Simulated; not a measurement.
SiO2 in space group P3_221 (No. 154; Si on 3a, O on 6c) at seven volumes, DFT-PBEsol with PAW potentials, shape and atoms relaxed at each. One row is withheld.

```
V (Å³/atom)  P (GPa)  gap on the k-mesh (eV)
-----------  -------  ----------------------
11.664          3.94                    5.98
12.048          2.38                    5.89
12.433          1.09                    5.81
12.817          0.01                    5.73
13.202             ?                       ?
13.586         -1.59                    5.59
13.971         -2.06                    5.49
```

### Question
Fit the shown pressures and predict the withheld one.

### Answer
Third-order Birch–Murnaghan: P = (3/2)B₀(x^(7/2) − x^(5/2))[1 + (3/4)(B′ − 4)(x − 1)] with x = (V₀/V)^(2/3). Least squares on the six rows gives V₀ = 12.823 Å³/atom, B₀ = 31.57 GPa, B′ = 5.91. At V = 13.202, x = 0.9808 and P = -0.84 GPa. The run itself gave -0.83 GPa.

### Question
Do the same for the gap.

### Answer
A parabola in y = ln(V/V₀) gives E_g = 5.73 + (-2.7)y + (-1)y² eV; at y = 0.0291 that is 5.65 eV. The run gave 5.66 eV.

The PBEsol relaxation kept the symmetry of its start.

Potentials: the later of the program's two PAW sets.
